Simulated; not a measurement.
BaTiO3:
```
BaTiO3
1.0
    2.81764     1.62676     2.30864
   -2.81764     1.62676     2.30864
    0.00000    -3.25353     2.30864
Ba Ti O
1 1 3
Direct
  0.00045   0.00045   0.00045
  0.51149   0.51149   0.51149
  0.48847   0.98221   0.48847
  0.48847   0.48847   0.98221
  0.98221   0.48847   0.48847
```

DFT-PBEsol with PAW potentials gives a gap of 2.32 eV without spin–orbit coupling, maximum at T, minimum at Γ.

Task: What happens when spin–orbit coupling is switched on?

Result: The gap falls by 0.01 eV, to 2.31 eV; maximum at T, minimum at Γ.

Task: Give the electron effective mass with spin–orbit coupling.

Result: 0.79, 1.2, 1.2 mₑ (principal values).

Space group R3m. This is a known low-temperature phase of the composition, computed here at zero pressure and temperature. Symmetry was held in the PBEsol relaxation; its stability against distortions is not shown here. No spin polarisation was allowed.

Potentials: the earlier of the program's two PAW sets. The files were generated under PBE; for other functionals the program regenerates the frozen cores, and for LDA and PBEsol the local potential too.
